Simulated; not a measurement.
ZrO2 (Pca2_1), relaxed with PBEsol (plane waves, PAW): a = 5.257 Å, b = 5.050 Å, c = 5.070 Å, α = β = γ = 90.00°.

gap (eV): 3.86
ΔH_f (eV/atom): -3.46
electron conductivity mass (mₑ): 1.9

The same phase is relaxed and computed with r²SCAN in the same code. What are the cell and these values now?

a = 5.287 Å, b = 5.073 Å, c = 5.098 Å, α = β = γ = 90.00°.

- gap (eV): 4.40
- ΔH_f (eV/atom): -3.70
- electron conductivity mass (mₑ): 2.0

All cells were relaxed under the symmetry of their starts (and spin orders); stability against distortions was not tested throughout. Rows with no word on spin ran without spin polarisation. Scalar-relativistic: spin–orbit coupling is off unless named, which matters more the heavier the elements.

Potentials: the later of the program's two PAW sets.

The program is a plane-wave DFT code.

Formation energies count from the lowest solids of the elements computed at the same level, not from gases.
